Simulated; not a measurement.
# How far is this Mo2WS6 from the hull?

The calculation used DFT PBE, scalar-relativistic, plane waves, PAW. All cells share a 420 eV cutoff and Γ-centred k meshes spaced at most about 0.3 Å⁻¹ (2π included). No spin polarisation.

Energies over the elements count from the elements' standard structures at the same level, with no fitted energy shifts.

Temperature and zero-point effects are left out. Weakly bound directions are ill-defined at this level, which has no dispersion term (Mo2WS6 P1, MoS2 P6_3/mmc, WS2 P6_3/mmc). Spin–orbit coupling, which can matter for W, is left out. The reference form of S is held partly by dispersion forces, which this level lacks.

The competitors are the elements and 10 reference phases of this chemical system (from databases or known types, among them Mo2S3, Mo3S4, MoS, MoS2, MoW, MoW2S6, MoWS4, WS), relaxed at the same level; some compounds that the Crystallography Open Database lists (Mo15S19) aren't among them, so the margin is a lower bound.

The candidate was reached from: a relaxed cell, shaken at random and relaxed again.

```cif
data_structure
_symmetry_space_group_name_H-M 'P1'
_symmetry_Int_Tables_number 1
_cell_length_a 5.6166
_cell_length_b 5.6354
_cell_length_c 7.4439
_cell_angle_alpha 82.875
_cell_angle_beta 76.028
_cell_angle_gamma 60.154
_cell_volume 198.31
loop_
_atom_site_label
_atom_site_type_symbol
_atom_site_symmetry_multiplicity
_atom_site_Wyckoff_symbol
_atom_site_fract_x
_atom_site_fract_y
_atom_site_fract_z
_atom_site_occupancy
Mo1 Mo 1 a 0.78448 0.38777 0.99662 1
Mo2 Mo 1 a 0.17214 0.61225 0.99664 1
W1 W 1 a 0.55044 0.00008 0.99603 1
S1 S 1 a 0.41483 0.68342 0.21344 1
S2 S 1 a 0.09984 0.31331 0.21344 1
S3 S 1 a 0.77898 0.99845 0.21375 1
S4 S 1 a 0.90551 0.67050 0.76912 1
S5 S 1 a 0.57421 0.33294 0.76914 1
S6 S 1 a 0.21956 0.00128 0.83182 1
```

The lowest competing mixture at this composition:

```
phase         space group             source  share of atoms  ΔE_f (eV/atom)
 MoS2  P6_3/mmc (No. 194)  Materials Project          0.6667          -0.893
  WS2  P6_3/mmc (No. 194)  Materials Project          0.3333          -0.833
```

**Question.** What are the hull's energy here, the candidate's formation energy and its margin?

**Answer.** The hull lies at -0.873 eV/atom, the weighted sum of the last column. The candidate has -0.691 eV/atom, which is at least 182 meV/atom above it. The candidate matches no cell in the subsets of the Crystallography Open Database and the Materials Project at hand. Checks: phonons real on a 2×2×1 q mesh, imaginary between its points (to 28i cm⁻¹, which can come from the interpolation).
